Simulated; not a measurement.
C₂₄H₁₂O₁₃Zn₄ in space group Fm-3m (No. 225; Pearson symbol cF424), the unnamed program at the PBE+D3(BJ) level (PAW), all energies at zero smearing, with the estimated change up to a 700 eV cutoff added, with one set of potentials and settings (totals compare only within such a set). Cell of 106 atoms (26 O, 8 Zn, 48 C, 24 H): -53732.131 eV.

```csv
element,reference phase,E (eV/atom)
O,"C2/m, 4 atoms in the cell, spin-polarised",-565.0488
Zn,"P6_3/mmc, 2 atoms in the cell",-3319.4483
C,"P6_3/mmc, 4 atoms in the cell",-251.0887
H,"Cmce, 4 atoms in the cell",-15.9001
```

Formation energy per atom, worked out: (-53732.131 − 26×(-565.0488) − 8×(-3319.4483) − 48×(-251.0887) − 24×(-15.9001))/106 = -0.485 eV/atom (-47 kJ per mol of atoms), at 0 K, without zero-point energy or fitted corrections.

The cell is a constructed one: a structure type filled with these elements; neither database checked (COD, Materials Project) lists it. Whether it is the stable phase at ambient conditions was not checked. The PBE+D3(BJ) relaxation kept the symmetry of its start; its stability against distortions is not shown here. The references are the lowest solids computed at this level, not always the standard phases (solids in place of the gases).

Potentials: the later of the program's two PAW sets.
